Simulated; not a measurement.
# Notes on a calculation: fluorite-structured CmSi₂

Method: PBEsol, scalar-relativistic; collinear spin; PAW, 420 eV, 8×8×8 k-mesh, Gaussian smearing of 0.05 eV. The datasets are the program's generated set soft_2.

This is a trial structure; measured cells of the compound in the Crystallography Open Database are in space group I41/amd.

The first cell:

```xyz
3
Lattice="0.0000 3.3324 3.3324 3.3324 0.0000 3.3324 3.3324 3.3324 0.0000" Properties=species:S:1:pos:R:3 pbc="T T T"
Cm    0.0000    0.0000    0.0000
Si    1.6662    1.6662    1.6662
Si    4.9985    4.9985    4.9985
```

Starting moments (μB, in the order of the atoms): 7.0, 0.0, 0.0.

The first steps of the search for zero pressure:

| run | level | k-mesh | kind | V (Å³/atom) | P (GPa) | gap on the mesh (eV) | largest moment (μB) |
| --- | --- | --- | --- | --- | --- | --- | --- |
| 1 | PBEsol | 6×6×6 | fixed cell | 24.67 | -5.6 | metal | 6.35 |
| 2 | PBEsol | 6×6×6 | fixed cell | 23.74 | -4.0 | metal | 6.30 |

(1) At which volume does PBEsol reach zero pressure?

Answer:

(1) 21.91 Å³/atom, about 11.2 % under the start.

The steps that followed:

| run | level | k-mesh | kind | V (Å³/atom) | P (GPa) | E − E(final) (meV/atom) | gap on the mesh (eV) | largest moment (μB) |
| --- | --- | --- | --- | --- | --- | --- | --- | --- |
| 3 | PBEsol | 6×6×6 | fixed cell | 22.56 | -1.5 | – | metal | 6.21 |
| 4 | PBEsol | 6×6×6 | fixed cell | 21.97 | 0.1 | – | metal | 6.18 |
| 5 | PBEsol | 8×8×8 | fixed cell | 21.97 | -0.2 | 0.0 | metal | 6.14 |
| 6 | PBEsol | 8×8×8 | fixed cell | 21.88 | 0.1 | 0.0 | metal | 6.14 |
| 7 | PBEsol | 8×8×8 | fixed cell | 21.91 | 0.0 | 0.0 | metal | 6.14 |

The cell is relaxed to zero pressure at this level.

The final structure (symmetry read at 0.01 Å). It takes space group Fm-3m (No. 225, cubic). Conventional cell: a = 6.407 Å, b = 6.407 Å, c = 6.407 Å, α = 90.00°, β = 90.00°, γ = 90.00°. Cm (site symmetry m-3m) is surrounded by 8 Si at 2.77 Å. Si (site symmetry -43m) has 4 Cm at 2.77 Å as nearest neighbours. (Neighbours are counted to 15 % beyond the shortest distance.)

- At the final geometry the gap, band path included, is zero (metallic) and the site spin moments are Cm 6.14; Si -0.09 μB.
- The equation of state gives B0 = 63 GPa.
- The runs in the table took roughly 1.4 core-minutes.

Without a U the 5f levels of Cm lie too near the Fermi level, so their share of the states there, and what hangs on it, is overstated. No spin–orbit coupling, a notable omission for heavy elements. Site moments are of spin, integrated over atomic spheres. No antiparallel order was tried.

A lower state of the open shells can't be excluded.
